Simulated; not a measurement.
Input:

Input:
```yaml
crystal:
  lattice:
    - [3.1506183971, 0.0, 0.0]
    - [-1.5753091985, 2.7285155695, 0.0]
    - [0.0, 0.0, 35.0]
  periodic: [true, true, false]
  atoms:
    - { symbol: O, position: [0.3333333333, 0.6666666667, 0.4367717353] }
    - { symbol: Ti, position: [0.6666666667, 0.3333333333, 0.4626666325] }
    - { symbol: C, position: [0.0, 0.0, 0.5] }
    - { symbol: Ti, position: [0.3333333333, 0.6666666667, 0.5373333675] }
    - { symbol: O, position: [0.6666666667, 0.3333333333, 0.5632282647] }
kpoints:
  mp_grid: { grid: [12, 12, 1] }
basis: { xc_grid: 2 }
hamiltonian:
  xc: pbe
  pseudopotentials: { kind: paw }
scf:
  occupations: { method: gaussian, width: 0.005 }
relax:
  f_tol: 0.005
  max_steps: 150
output:
  eigenvalues: true
  stress: true
  write_potential: true
  volumetric_format: []
```

Output (shortened):

```
WARN output.stress: scf.convergence.dr2_threshold = 2.5e-8 eV (the default of a walk held to its f_tol) is looser than the 5e-10 eV advised for a printed …
Pseudopotential: O, paw, valence charge 6
Pseudopotential: Ti, paw, valence charge 12
Pseudopotential: C, paw, valence charge 4
Functional definition: PBE
Crystal: 5 atoms, lattice volume = 300.878 Å³
Basis set: ecut = 420 eV, 5841 PW (Γ), exchange–correlation on 48×48×480 points (8 copies of the dense FFT grid, shifted against one another)
Bands: 25, of which v1, the nominal top of the filled ones, is band 20 counted from 1 (19 counted from 0)
Symmetry: 12 space group operations
Space group: P-3m1 (ITA 164), of the structure as read, at distance tolerance 6.7e-5 Å
k-points: 19 of 144
SCF iter   1: F=—  HF=-6390.118907 eV  |F-HF|=—  |Δ(HF+E_count)|=         —  Δρ=3.07e-3  dr2=3.73e-2  ethr=1.77e-3  ⟨swp⟩=10.8  Hψ=3009  notcnv=0
preconditioner: auto → Resta (q_TF=auto, 1.949 Å⁻¹)
SCF iter   2: F=—  HF=-6390.117167 eV  |F-HF|=—  |Δ(HF+E_count)|=   1.74e-3  Δρ=3.14e-3  dr2=3.12e-2  ethr=9.32e-5  ⟨swp⟩=3.6  Hψ=1282  notcnv=0  defer=19
SCF iter   3: F=—  HF=-6390.112808 eV  |F-HF|=—  |Δ(HF+E_count)|=   4.36e-3  Δρ=1.03e-3  dr2=3.99e-3  ethr=7.79e-5  ⟨swp⟩=2.8  Hψ=799  notcnv=0  defer=19
SCF iter   4: F=—  HF=-6390.113387 eV  |F-HF|=—  |Δ(HF+E_count)|=   5.79e-4  Δρ=3.83e-4  dr2=6.45e-4  ethr=9.98e-6  ⟨swp⟩=3.2  Hψ=985  notcnv=0  defer=19
SCF iter   5: F=—  HF=-6390.113581 eV  |F-HF|=—  |Δ(HF+E_count)|=   1.94e-4  Δρ=1.66e-4  dr2=8.69e-5  ethr=1.61e-6  ⟨swp⟩=3.1  Hψ=969  notcnv=0  defer=19
SCF iter   6: F=—  HF=-6390.113544 eV  |F-HF|=—  |Δ(HF+E_count)|=   3.67e-5  Δρ=5.76e-5  dr2=1.37e-5  ethr=2.17e-7  ⟨swp⟩=3.7  Hψ=1176  notcnv=0  defer=19
SCF iter   7: F=—  HF=-6390.113541 eV  |F-HF|=—  |Δ(HF+E_count)|=   3.57e-6  Δρ=2.46e-5  dr2=1.52e-6  ethr=3.42e-8  ⟨swp⟩=2.9  Hψ=783  notcnv=0  defer=19
iter 8 did not close the SCF: its close was put off until two iterations running show no level that it waits for move by more than its bar …
SCF iter   8: F=-6390.113541 eV  HF=-6390.113541 eV  |F-HF|=7.90e-8  |Δ(HF+E_count)|=   4.98e-7  Δρ=7.36e-6  dr2=1.48e-7  ethr=1.56e-9  ⟨swp⟩=23.5  Hψ=5276  notcnv=0
iter 9 did not close the SCF: its close was put off until two iterations running show no level that it waits for move by more than its bar …
SCF iter   9: F=-6390.113541 eV  HF=-6390.113541 eV  |F-HF|=5.64e-11  |Δ(HF+E_count)|=   1.08e-8  Δρ=8.62e-7  dr2=1.57e-9  ethr=3.70e-10  ⟨swp⟩=10.4  Hψ=3948  notcnv=0
SCF iter  10: F=-6390.113541 eV  HF=-6390.113541 eV  |F-HF|=5.82e-11  |Δ(HF+E_count)|=  4.70e-10  Δρ=2.49e-7  dr2=1.13e-10  ethr=3.93e-12  ⟨swp⟩=8.7  Hψ=3365  notcnv=0
SCF 1 converged in 10 iterations: F = -6390.113541 eV  dr2 = 1.13e-10
relax step   1: F+E_penalty+E_count = -6390.11354129 eV  Δ(F+E_penalty+E_count) = +0.000e0 eV  max|allowed force component| = 7.641e-1 eV/Å  Δτ_max = 0.0000 Å  (10 SCF iters, dr2 threshold 6.25e-7 eV, accepted)
Crystal: 5 atoms, lattice volume = 300.878 Å³
iter 1 solved again at ethr=2.39e-4 eV; its pass at ethr=3.10e-3 eV (dr2=9.56e-2 eV) is discarded
SCF iter   1: F=—  HF=-6390.179552 eV  |F-HF|=—  |Δ(HF+E_count)|=         —  Δρ=4.51e-3  dr2=9.61e-2  ethr=2.39e-4  ⟨swp⟩=2.8  Hψ=2039  notcnv=0  defer=19
preconditioner: auto → Resta (q_TF=auto, 1.949 Å⁻¹)
SCF iter   2: F=—  HF=-6390.156431 eV  |F-HF|=—  |Δ(HF+E_count)|=   2.31e-2  Δρ=2.45e-3  dr2=1.85e-2  ethr=2.39e-4  ⟨swp⟩=2.7  Hψ=847  notcnv=0  defer=19
SCF iter   3: F=—  HF=-6390.153858 eV  |F-HF|=—  |Δ(HF+E_count)|=   2.57e-3  Δρ=1.49e-3  dr2=1.00e-2  ethr=4.63e-5  ⟨swp⟩=3.0  Hψ=984  notcnv=0  defer=19
SCF iter   4: F=—  HF=-6390.152406 eV  |F-HF|=—  |Δ(HF+E_count)|=   1.45e-3  Δρ=4.07e-4  dr2=2.79e-4  ethr=2.51e-5  ⟨swp⟩=2.9  Hψ=869  notcnv=0  defer=19
SCF iter   5: F=—  HF=-6390.152468 eV  |F-HF|=—  |Δ(HF+E_count)|=   6.27e-5  Δρ=3.61e-4  dr2=3.94e-4  ethr=6.97e-7  ⟨swp⟩=3.9  Hψ=1280  notcnv=0  defer=19
SCF iter   6: F=-6390.152414 eV  HF=-6390.152418 eV  |F-HF|=3.81e-6  |Δ(HF+E_count)|=   5.05e-5  Δρ=4.34e-5  dr2=6.16e-6  ethr=9.12e-8  ⟨swp⟩=25.3  Hψ=6393  notcnv=0
SCF 2 converged in 6 iterations: F = -6390.152414 eV  dr2 = 6.16e-6
  Residual-converged pass: ⟨swp⟩=1.1  Hψ=552  notcnv=0  max |occ|·‖R‖ = 7.0e-9 eV (tolerance 1.0e-8 eV)  dr2=6.16e-6  dr2_onsite=3.01e-7  max |Δocc| = 0.0e0
relax step   2: F+E_penalty+E_count = -6390.15241410 eV  Δ(F+E_penalty+E_count) = -3.887e-2 eV  max|allowed force component| = 4.151e-1 eV/Å  Δτ_max = 0.0851 Å  (6 SCF iters, dr2 threshold 3.65e-5 eV, accepted)
Crystal: 5 atoms, lattice volume = 300.878 Å³
SCF iter   1: F=—  HF=-6390.162355 eV  |F-HF|=—  |Δ(HF+E_count)|=         —  Δρ=1.46e-3  dr2=6.59e-3  ethr=1.71e-4  ⟨swp⟩=2.3  Hψ=1051  notcnv=0  defer=19
preconditioner: auto → Resta (q_TF=auto, 1.949 Å⁻¹)
SCF iter   2: F=—  HF=-6390.161403 eV  |F-HF|=—  |Δ(HF+E_count)|=   9.52e-4  Δρ=9.01e-4  dr2=3.15e-3  ethr=1.65e-5  ⟨swp⟩=3.8  Hψ=1176  notcnv=0  defer=19
SCF iter   3: F=—  HF=-6390.160958 eV  |F-HF|=—  |Δ(HF+E_count)|=   4.45e-4  Δρ=4.49e-4  dr2=4.12e-4  ethr=7.87e-6  ⟨swp⟩=2.8  Hψ=854  notcnv=0  defer=19
SCF iter   4: F=—  HF=-6390.160947 eV  |F-HF|=—  |Δ(HF+E_count)|=   1.14e-5  Δρ=1.74e-4  dr2=6.83e-5  ethr=1.03e-6  ⟨swp⟩=2.8  Hψ=988  notcnv=0  defer=19
SCF iter   5: F=—  HF=-6390.160945 eV  |F-HF|=—  |Δ(HF+E_count)|=   2.01e-6  Δρ=8.98e-5  dr2=1.98e-5  ethr=1.71e-7  ⟨swp⟩=3.4  Hψ=985  notcnv=0  defer=19
SCF iter   6: F=-6390.160942 eV  HF=-6390.160944 eV  |F-HF|=2.46e-6  |Δ(HF+E_count)|=   4.86e-7  Δρ=3.75e-5  dr2=3.84e-6  ethr=2.69e-8  ⟨swp⟩=23.9  Hψ=5593  notcnv=0
SCF 3 converged in 6 iterations: F = -6390.160942 eV  dr2 = 3.84e-6
relax step   3: F+E_penalty+E_count = -6390.16094195 eV  Δ(F+E_penalty+E_count) = -8.528e-3 eV  max|allowed force component| = 1.058e-1 eV/Å  Δτ_max = 0.0183 Å  (6 SCF iters, dr2 threshold 1.08e-5 eV, accepted)
Crystal: 5 atoms, lattice volume = 300.878 Å³
SCF iter   1: F=—  HF=-6390.161447 eV  |F-HF|=—  |Δ(HF+E_count)|=         —  Δρ=3.20e-4  dr2=2.49e-4  ethr=4.65e-6  ⟨swp⟩=3.1  Hψ=1160  notcnv=0  defer=19
preconditioner: auto → Resta (q_TF=auto, 1.949 Å⁻¹)
SCF iter   2: F=—  HF=-6390.161396 eV  |F-HF|=—  |Δ(HF+E_count)|=   5.12e-5  Δρ=1.68e-4  dr2=1.32e-4  ethr=6.22e-7  ⟨swp⟩=3.0  Hψ=1090  notcnv=0  defer=19
SCF iter   3: F=—  HF=-6390.161381 eV  |F-HF|=—  |Δ(HF+E_count)|=   1.56e-5  Δρ=9.80e-5  dr2=2.03e-5  ethr=3.29e-7  ⟨swp⟩=2.9  Hψ=799  notcnv=0  defer=19
SCF iter   4: F=—  HF=-6390.161380 eV  |F-HF|=—  |Δ(HF+E_count)|=   4.14e-7  Δρ=3.66e-5  dr2=3.75e-6  ethr=5.08e-8  ⟨swp⟩=3.0  Hψ=931  notcnv=0  defer=19
SCF iter   5: F=—  HF=-6390.161380 eV  |F-HF|=—  |Δ(HF+E_count)|=   3.67e-7  Δρ=3.05e-5  dr2=3.11e-6  ethr=9.37e-9  ⟨swp⟩=3.1  Hψ=906  notcnv=0  defer=19
SCF iter   6: F=-6390.161380 eV  HF=-6390.161380 eV  |F-HF|=4.72e-8  |Δ(HF+E_count)|=   4.25e-7  Δρ=4.43e-6  dr2=5.60e-8  ethr=1.82e-9  ⟨swp⟩=19.1  Hψ=5233  notcnv=0
SCF 4 converged in 6 iterations: F = -6390.161380 eV  dr2 = 5.60e-8
relax step   4: F+E_penalty+E_count = -6390.16138009 eV  Δ(F+E_penalty+E_count) = -4.381e-4 eV  max|allowed force component| = 4.707e-3 eV/Å  Δτ_max = 0.0041 Å  (6 SCF iters, dr2 threshold 7.28e-7 eV, accepted)
Crystal: 5 atoms, lattice volume = 300.878 Å³
iter 1 solved again at ethr=1.38e-10 eV; its pass at ethr=3.10e-3 eV (dr2=5.51e-8 eV) is discarded
SCF iter   1: F=—  HF=-6390.161343 eV  |F-HF|=—  |Δ(HF+E_count)|=         —  Δρ=4.53e-6  dr2=5.50e-8  ethr=1.38e-10  ⟨swp⟩=1.0  Hψ=1406  notcnv=0
preconditioner: auto → Resta (q_TF=auto, 1.949 Å⁻¹)
SCF iter   2: F=—  HF=-6390.161380 eV  |F-HF|=—  |Δ(HF+E_count)|=   3.73e-5  Δρ=2.66e-6  dr2=2.54e-8  ethr=1.38e-10  ⟨swp⟩=2.9  Hψ=850  notcnv=0
SCF iter   3: F=—  HF=-6390.161380 eV  |F-HF|=—  |Δ(HF+E_count)|=   2.53e-8  Δρ=2.83e-6  dr2=2.98e-8  ethr=6.25e-11  ⟨swp⟩=14.1  Hψ=4210  notcnv=0
SCF iter   4: F=-6390.161380 eV  HF=-6390.161380 eV  |F-HF|=1.98e-10  |Δ(HF+E_count)|=   1.41e-8  Δρ=5.68e-7  dr2=1.39e-9  ethr=6.25e-11  ⟨swp⟩=9.5  Hψ=3575  notcnv=0
SCF 5 converged in 4 iterations: F = -6390.161380 eV  dr2 = 1.39e-9
relax step   5: F+E_penalty+E_count = -6390.16138010 eV  Δ(F+E_penalty+E_count) = -1.159e-8 eV  max|allowed force component| = 4.663e-3 eV/Å  Δτ_max = 0.0000 Å  (4 SCF iters, accepted)
WARN: The output density's exchange-correlation potential varies sharply where the density is thin …
the relaxation is at rest under the 12 symmetry operations that the run kept from its start: a minimum is not shown …
SCF converged after 4 iterations
Stability not checked: this state was not tested for a lower state beside it, because too few of the mixer's solves of this state at the end of the SCF gave a …
Free energy (F): -6390.161380 eV
Harris-Foulkes:  -6390.161380 eV  (|F-HF|=1.98e-10)
Internal energy: -6390.161380 eV  (E = F + TS)
E sigma→0 (E₀):  -6390.161380 eV
Fermi energy:    -5.403077 eV
--- Per-component energies (eV) ---
  E_band       = -1024.790852
  E_kinetic    = 976.378698
  E_local      = -118613.381186  (includes V_loc(G=0)·N_el)
  E_nonlocal   = 130.286572
  E_hartree    = 58692.886347
  E_xc         = -391.070659
  E_vxc        = -492.380450  (∫ρ·V_xc dr)
  E_paw        = -2504.985178  (= ΣΔE_a)
  E_vpaw       = -411.465805  (= ΣTr[D̂ρ^β])
  E_aug_tail   = 0.005197  (compensation charges beyond the density's cutoff)
  E_ewald      = 55319.718827
  E_smearing   =  0.000000  (= −TS)
  E_closure    =  0.000000  (closes the sum)
  Σ components = -6390.161380   (vs F -6390.161380, Δ=0.00e0)
  [band-id]    e_kinetic+e_local+e_nonlocal+2·e_hartree+e_vxc+e_vpaw+e_augmentation_tail = -1024.784278   (vs E_band -1024.790852, Δ=6.57e-3)
--- Forces (eV/Å), atoms counted from 1 ---
  atom   1  O      0.00000000     0.00000000     0.00420613
  atom   2  Ti     0.00000000     0.00000000    -0.00466267
  atom   3  C      0.00000000     0.00000000     0.00000000
  atom   4  Ti     0.00000000     0.00000000     0.00466267
  atom   5  O      0.00000000     0.00000000    -0.00420613
  max |Σ_I F_I| component: 3.70e-17 eV/Å
--- 2D stress c σ (N/m, compression-positive) ---
      -12.070955       0.000000       0.000000
        0.000000     -12.070955       0.000000
        0.000000       0.000000       0.000000
  P = ½ c Tr σ = -12.0710 N/m
--- Band table (eV; the first three rows and the last of 19) ---
  k-point 0: bands = ["-63.4514", "-63.4287", "-39.7696", "-39.6065", "-39.5321", "-39.5321", "-39.5152", "-39.5152", "-24.2625", "-24.1873", "-16.2822", "-11.0502", "-10.5917", "-10.5917", "-10.2312", "-10.2312", "-9.6512", "-6.4820", "-5.6856", "-5.6856", …
  k-point 1: bands = ["-63.4487", "-63.4266", "-39.7630", "-39.6127", "-39.5476", "-39.5378", "-39.5374", "-39.5186", "-24.2272", "-24.1590", "-16.2539", "-11.0090", "-10.6228", "-10.5373", "-10.3226", "-10.1963", "-9.5381", "-6.4361", "-6.3084", "-6.1372", …
  k-point 2: bands = ["-63.4411", "-63.4211", "-39.7448", "-39.6489", "-39.6002", "-39.5678", "-39.5530", "-39.5283", "-24.1345", "-24.0839", "-16.1568", "-10.9807", "-10.6435", "-10.4094", "-10.3908", "-10.1056", "-9.3154", "-7.4010", "-6.6832", "-6.3367", …
  k-point 18: bands = ["-63.3996", "-63.3996", "-39.7948", "-39.7948", "-39.7432", "-39.6875", "-39.6055", "-39.6055", "-23.7661", "-23.7661", "-15.0437", "-10.6834", "-10.6796", "-10.3960", "-10.3960", "-9.6014", "-9.6014", "-8.3840", "-8.0417", "-8.0417", …
--- Relaxed structure (5 steps of the walk, 5 accepted, 0 SCFs on fresh bases) ---
  F+E_penalty+E_count = -6390.16138010 eV   max|allowed force component| = 4.663e-3 eV/Å
  cell:  # Å, volume = 300.8779 Å³
    - [3.15061839708891, -2.886750564876775e-11, 0.0]
    - [-1.575309198519455, 2.728515569524038, 0.0]
    - [0.0, 0.0, 35.0]
  atoms:
    - { symbol: O, position: [0.33333333333333337, 0.6666666666666666, 0.438726363446215] }
    - { symbol: Ti, position: [0.6666666666666667, 0.3333333333333333, 0.4630295000964863] }
    - { symbol: C, position: [0.0, 0.0, 0.5] }
    - { symbol: Ti, position: [0.33333333333333337, 0.6666666666666666, 0.5369704999035138] }
    - { symbol: O, position: [0.6666666666666667, 0.3333333333333333, 0.5612736365537849] }
```

Cost: around 60 core-seconds (rough) on shared cores.

This run is a variant of the relaxed cell: strain +4 % along x, +4 % along y, atoms relaxed.

The layer was typed in or built on a layer type; whether it exists free-standing was not checked. The strained cell keeps its size and symmetry.

Potentials: the later of the program's two PAW sets.

The program is a plane-wave DFT code.
